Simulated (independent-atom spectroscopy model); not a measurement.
## Electron backscattering and penetration of NdP₂Pd₂

Material: NdP₂Pd₂, density 8.136 g/cm³ (from a DFT-relaxed cell). Monte Carlo simulation with 6000 electron tracks, free-atom Dirac elastic cross sections and the Joy-Luo stopping power; no straggling, secondaries or channelling.

Beam tilt 0° from the normal.

| beam (keV) | backscatter coefficient | mean exit energy / beam energy | depth holding 99 % of tracks (nm) | median deposition depth (nm) | radius holding 90 % of exits (nm) |
| --- | --- | --- | --- | --- | --- |
| 10 | 0.38 | 0.72 | 380 | 110 | 200 |
| 20 | 0.37 | 0.73 | 1100 | 340 | 630 |
| 30 | 0.38 | 0.73 | 2200 | 670 | 1200 |

Run: 2.3 s of CPU time on 1 thread of Intel(R) Xeon(R) Processor @ 2.60GHz (shared host), peak memory 0.87 GiB.
